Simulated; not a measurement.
Polymorphs of Ge2Mo, each relaxed with DFT-PBE with PAW potentials:

A: MoSi2 or CaC2 type (I4/mmm), a = b = 3.3367 Å, c = 8.2853 Å, α = β = γ = 90.00°

B: fluorite or antifluorite type (Fm-3m), a = b = c = 6.097 Å, α = β = γ = 90.00°

C: P6/mmm, a = 4.632 Å, b = 4.632 Å, c = 2.646 Å, α = 90.00°, β = 90.00°, γ = 120.00°

D: Cmcm, a = 4.1329 Å, b = 13.5056 Å, c = 3.4250 Å, α = 90.00°, β = 90.00°, γ = 90.00°

E: I4/mcm, a = b = 6.212 Å, c = 5.244 Å, α = β = γ = 90.00°

Rank these by energy per atom at 0 K (lowest first), as PBE gives it.

A (+0 meV/atom), E (+103 meV/atom), D (+313 meV/atom), C (+538 meV/atom), B (+612 meV/atom)

Constructed cells (a structure type filled with these elements, in neither database checked): B; C; D; E. Standing as an ambient phase not checked: A. Weakly bound layers, chains or molecules computed without a dispersion correction, so cells and soft constants are ill determined: C. All cells were relaxed under the symmetry of their starts (and spin orders); stability against distortions was not tested throughout. Rows with no word on spin ran without spin polarisation. Scalar-relativistic: spin–orbit coupling is off unless named, which matters more the heavier the elements.

Energies hold the estimated change up to a 700 eV cutoff; steps of a few meV lie near the error of the meshes.

Potentials: the later of the program's two PAW sets.
